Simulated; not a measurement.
A plane-wave DFT run (scalar-relativistic PAW potentials unless the input names others): input and command.

```yaml
crystal:
  lattice:
    - [4.4259702319, 0.0, 0.0]
    - [0.0, 4.4259702319, 0.0]
    - [0.0, 0.0, 6.9517857798]
  atoms:
    - { symbol: K, position: [0.5, 0.5, 0.5] }
    - { symbol: Na, position: [0.0, 0.0, 0.0] }
    - { symbol: I, position: [0.5, 0.5, 0.0] }
    - { symbol: Cl, position: [0.0, 0.0, 0.5] }
basis:
  ecutwfc: 420
kpoints:
  mp_grid: { grid: [1, 1, 1] }
hamiltonian:
  xc: pbesol
scf:
  occupations: { method: gaussian, width: 0.05 }
  max_iter: 100
output:
  forces: true
  eigenvalues: true
  stress: true
```

```bash
dft run input.yaml --threads 1 --pin off --max-ram 2560MiB --backend cpu --events-out ev --progress --plain --runs-dir out
```

Abridged log:
```
Basis set: ecut = 420 eV, 2695 PW (Γ), exchange–correlation on 60×60×96 points (8 copies of the dense FFT grid, shifted against one another)
Bands: 26, of which v1, the nominal top of the filled ones, is band 21 counted from 1 (20 counted from 0)
Symmetry: 16 space group operations
k-points: 1
SCF iter   1: F=—  HF=-11487.486379 eV  |F-HF|=—  |Δ(HF+E_count)|=         —  Δρ=1.22e-2  dr2=3.79e-1  ethr=1.77e-3  ⟨swp⟩=10.0  Hψ=124  notcnv=0
SCF iter   2: F=—  HF=-11487.422494 eV  |F-HF|=—  |Δ(HF+E_count)|=   6.39e-2  Δρ=5.91e-3  dr2=7.88e-2  ethr=9.02e-4  ⟨swp⟩=2.0  Hψ=41  notcnv=0  defer=1
SCF iter   3: F=—  HF=-11487.443546 eV  |F-HF|=—  |Δ(HF+E_count)|=   2.11e-2  Δρ=1.65e-3  dr2=5.33e-3  ethr=1.88e-4  ⟨swp⟩=3.0  Hψ=38  notcnv=0
automatic band count: iteration 3 solves 25 bands in place of 26: the levels show a gap, and the empty bands left out lie too high to hold charge; the band table lists the bands solved (type scf.n_extra_bands for more)
SCF iter   4: F=—  HF=-11487.447834 eV  |F-HF|=—  |Δ(HF+E_count)|=   4.29e-3  Δρ=4.50e-4  dr2=3.57e-4  ethr=1.27e-5  ⟨swp⟩=2.0  Hψ=44  notcnv=0
SCF iter   5: F=—  HF=-11487.448164 eV  |F-HF|=—  |Δ(HF+E_count)|=   3.31e-4  Δρ=1.17e-4  dr2=2.37e-5  ethr=8.50e-7  ⟨swp⟩=2.0  Hψ=48  notcnv=0
SCF iter   6: F=—  HF=-11487.448046 eV  |F-HF|=—  |Δ(HF+E_count)|=   1.19e-4  Δρ=2.38e-5  dr2=8.45e-7  ethr=5.64e-8  ⟨swp⟩=2.0  Hψ=45  notcnv=0
SCF iter   7: F=-11487.448047 eV  HF=-11487.448047 eV  |F-HF|=7.48e-8  |Δ(HF+E_count)|=   1.39e-6  Δρ=5.08e-6  dr2=5.59e-8  ethr=2.38e-10  ⟨swp⟩=8.0  Hψ=116  notcnv=0
SCF 1 converged in 7 iterations: F = -11487.448047 eV  dr2 = 5.59e-8
SCF converged after 7 iterations
Free energy (F): -11487.448047 eV
Harris-Foulkes:  -11487.448047 eV  (|F-HF|=7.48e-8)
Internal energy: -11487.448047 eV  (E = F + TS)
E sigma→0 (E₀):  -11487.448047 eV
Fermi energy:    3.949291 eV
--- Forces (eV/Å), atoms counted from 1 ---
  atom   1  K      0.00000000     0.00000000     0.00000000
  atom   2  Na     0.00000000     0.00000000     0.00000000
  atom   3  I      0.00000000     0.00000000     0.00000000
  atom   4  Cl     0.00000000     0.00000000     0.00000000
--- Stress (GPa, compression-positive) ---
        9.816736       0.000000       0.000000
        0.000000       9.816736       0.000000
        0.000000       0.000000       2.509068
  P = ⅓ Tr σ = 7.3808 GPa (73.808 kbar)
```

Problem. Find the fault.

Solution. The fault is one k-point for a small cell (kpoints.mp_grid.grid: [6, 6, 4] → [1, 1, 1], the first being the value of the sound run). Setting it back cures it. The run converged all the same, with an energy at zero smearing 946 meV/atom above the reference's, pressure 7.38 GPa, largest force 0.000 eV/Å, gap on the mesh 3.75 eV, so convergence alone doesn't show that an input is right. A reference run from the same start on usual settings converged with pressure -0.43 GPa, largest force 0.000 eV/Å, gap on the mesh 3.94 eV.

The run took 1.1 s on 1 thread of Arm Neoverse V1 (shared host), peak memory 0.3 GiB.